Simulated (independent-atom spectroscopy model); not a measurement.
X-ray reflectivity of Ga₂O₃ / Nb / Si₃N₄ / Si

Calculated: specular X-ray reflectivity by Parratt recursion with Névot-Croce roughness and Henke factors; no beam divergence or background; θ is the grazing angle of incidence, not 2θ. Photon energy 8047.8 eV; layers from the top.

```
layer  density (g/cm³)  thickness (nm)  roughness of its top (nm)
Ga₂O₃             5.44            1.98                       0.66
   Nb              7.6              36                       0.63
Si₃N₄             3.05            46.3                       0.21
   Si             2.33       substrate                       0.13
```

(θ (°), log₁₀ R): (0.060, -0.01), (0.070, -0.01), (0.080, -0.01), (0.090, -0.01), (0.100, -0.01), (0.110, -0.01), (0.120, -0.01), (0.130, -0.01), (0.140, -0.01), (0.150, -0.02), (0.160, -0.02), (0.170, -0.02), (0.180, -0.02), (0.190, -0.02), (0.200, -0.02), (0.210, -0.03), (0.220, -0.03), (0.230, -0.03), (0.240, -0.03), (0.250, -0.04), (0.260, -0.04), (0.270, -0.04), (0.280, -0.05), (0.290, -0.05), (0.300, -0.06), (0.310, -0.06), (0.320, -0.07), (0.330, -0.08), (0.340, -0.10), (0.350, -0.12), (0.360, -0.15), (0.370, -0.22), (0.380, -0.36), (0.390, -0.61), (0.400, -0.68), (0.410, -0.67), (0.420, -0.77), (0.430, -0.99), (0.440, -1.33), (0.450, -1.41), (0.460, -1.18), (0.470, -1.08), (0.480, -1.15), (0.490, -1.32), (0.500, -1.55), (0.510, -1.86), (0.520, -2.10), (0.530, -1.85), (0.540, -1.59), (0.550, -1.50), (0.560, -1.56), (0.570, -1.71), (0.580, -1.91), (0.590, -2.17), (0.600, -2.57), (0.610, -2.71), (0.620, -2.26), (0.630, -1.98), (0.640, -1.90), (0.650, -1.95)

The reflectivity stays below one half from 0.38° on. Away from its ends the grid shows 3 minima deeper than 0.02 in log₁₀ R, and log₁₀ R is -2.0 at 0.65°.
